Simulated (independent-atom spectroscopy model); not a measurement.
# DyNi₁₂B₆: X-ray fluorescence

Material: DyNi₁₂B₆, density 8.064 g/cm³ (from a DFT-relaxed cell). Calculated with the Sherman equation for a thick sample under monochromatic light: primary fluorescence only, ideal detector. Only a fixed set of main lines is modelled (Kα, Kβ; from Sc Lℓ, Lη, Lα, Lβ1-4,6,15, Lγ1-3; from Gd Mα and Mβ, which are rough), and Siegbahn partners within 80 eV are merged at their weighted mean. Lines under 1 keV or 0.3 % are left out.

Conditions: 59.54 keV photons, incidence 60°, take-off 40° from the surface.

| energy (keV) | assignment | relative intensity | depth (μm) |
| --- | --- | --- | --- |
| 6.491 | Dy Lα1,2 | 1.1 | 7.6 |
| 7.248 | Dy Lβ1 | 0.80 | 10 |
| 7.472 | Ni Kα1,2 | 3.0 | 11 |
| 8.265 | Ni Kβ1,3 | 0.34 | 9.0 |
| 45.208 | Dy Kα2 | 54.5 | 130 |
| 45.998 | Dy Kα1 | 100.0 | 140 |
| 51.947 | Dy Kβ3 | 12.7 | 160 |
| 52.113 | Dy Kβ1 | 24.6 | 160 |
| 53.482 | Dy Kβ2 | 8.8 | 170 |

The depth is the 1/e sampling depth of each line in this geometry.

No peak is listed for B: its lines are not excited, lie outside the range or fall under the cut.
